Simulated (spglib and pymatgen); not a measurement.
An unreduced description of a crystal follows.

```cif
data_Sc2Si2
_chemical_formula_sum 'Sc2 Si2'
_space_group_name_H-M_alt 'P 1'
_space_group_IT_number 1
_cell_length_a 5.42232
_cell_length_b 3.66745
_cell_length_c 6.47882
_cell_angle_alpha 55.524
_cell_angle_beta 52.418
_cell_angle_gamma 47.440
loop_
_space_group_symop_operation_xyz
  'x, y, z'
loop_
_atom_site_label
_atom_site_type_symbol
_atom_site_fract_x
_atom_site_fract_y
_atom_site_fract_z
_atom_site_occupancy
Sc1 Sc 0.84990 0.47130 0.50355 1
Sc2 Sc 0.12832 0.24972 0.94671 1
Si1 Si 0.56967 0.19107 0.06401 1
Si2 Si 0.40855 0.52995 0.38625 1
```

### Question
Determine the space group and list the independent atoms.

### Answer
Orthorhombic, point group mmm, Pearson symbol oS8; the primitive cell holds 4 atoms. Sites, in one of the equivalent choices of origin:

Space group Cmcm (No. 63); a = 3.9939 Å, b = 9.9070 Å, c = 3.6675 Å, α = 90.00°, β = 90.00°, γ = 90.00°

```tsv
atom	site	symmetry	x	y	z
Sc	4c	m2m	0.0000	0.1392	0.7500
Si	4c	m2m	0.0000	0.5806	0.2500
```

Structure: Materials Project mp-9969, relaxed with DFT. (spglib and pymatgen; tolerance 0.01 Å.)
